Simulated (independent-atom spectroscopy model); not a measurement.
# Photoelectron survey of Ho₂InGe₂

Material: Ho₂InGe₂, density 8.983 g/cm³ (from a cell in the Crystallography Open Database). Simulated without chemical shifts from Dirac-Slater cross sections, dipole angular factors and TPP-2M paths; analyser transmission is flat. The TPP-2M gap parameter is set to 0, which shortens the paths if the solid is an insulator. Listed are full shells bound by more than 14 eV, with kinetic energy above 150 eV and area above 1 % of the strongest (a doublet is listed only if both partners pass the cuts on binding and kinetic energy, and then whole if its stronger partner passes 1 %); Auger lines and the 2s levels of N, O and F are left out, and shallow levels are bands in real solids.

Conditions: photon energy 1486.7 eV, 54.7° between source and analyser.

```tsv
binding energy (eV)	assignment	relative intensity
16.9	In 4d5/2	6.0
17.7	In 4d3/2	4.2
24.1	Ho 5p3/2	5.1
29.2	Ge 3d5/2	7.5
29.8	Ge 3d3/2	5.1
30.8	Ho 5p1/2	2.5
49.3	Ho 5s	2.6
73.5	In 4p	10.7
120.8	Ge 3p3/2	20.4
122.9	In 4s	3.2
124.9	Ge 3p1/2	10.6
160.0	Ho 4d	100.0
180.1	Ge 3s	10.2
308.2	Ho 4p3/2	32.9
343.5	Ho 4p1/2	14.4
432.4	Ho 4s	11.6
443.9	In 3d5/2	45.6
451.4	In 3d3/2	31.4
665.3	In 3p3/2	26.4
703.2	In 3p1/2	12.6
827.2	In 3s	8.1
1217.0	Ge 2p3/2	66.6
1248.1	Ge 2p1/2	32.0
```

Question: How do the shares of the listed intensity compare with the atomic fractions?

Answer: Ho: 36.0 % of the intensity, 40.0 % of the atoms; Ge: 32.4 % of the intensity, 40.0 % of the atoms; In: 31.6 % of the intensity, 20.0 % of the atoms. Subshell cross sections and mean free paths differ from peak to peak.
